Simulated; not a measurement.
La2CuO4 in space group I4/mmm (No. 139; La on 4e, Cu on 2a, O on 4c, O on 4d) under volume change, the unnamed program at the PBEsol level (PAW), shape and atoms relaxed at each volume.

```json
[
 {"V (Å³/atom)": "12.745", "E − E(relaxed) (meV/atom)": "58.2", "P (GPa)": "16.14"},
 {"V (Å³/atom)": "13.165", "E − E(relaxed) (meV/atom)": "24.4", "P (GPa)": "9.85"},
 {"V (Å³/atom)": "13.585", "E − E(relaxed) (meV/atom)": "5.8", "P (GPa)": "4.51"},
 {"V (Å³/atom)": "14.006", "E − E(relaxed) (meV/atom)": "0.0", "P (GPa)": "0.00"},
 {"V (Å³/atom)": "14.426", "E − E(relaxed) (meV/atom)": "5.1", "P (GPa)": "-3.81"},
 {"V (Å³/atom)": "14.846", "E − E(relaxed) (meV/atom)": "19.5", "P (GPa)": "-7.04"},
 {"V (Å³/atom)": "15.266", "E − E(relaxed) (meV/atom)": "41.6", "P (GPa)": "-9.76"}
]
```

What does a third-order Birch–Murnaghan fit give for V₀, B₀ and B′?

V₀ = 14.01 Å³/atom, B₀ = 138 GPa, B′ = 4.6.

The first step of the workflow began from a Materials Project structure, measured or hypothetical; the Crystallography Open Database copy checked does not list it. COD files the formula under space group No. 64, 69. Its standing as an ambient phase is unchecked. Symmetry was held in the PBEsol relaxation; whether a distortion lowers the energy is not shown. No spin polarisation was allowed. No Hubbard U is applied. Scalar-relativistic: spin–orbit coupling is off unless named, which matters more the heavier the elements.

Potentials: the later of the program's two PAW sets.
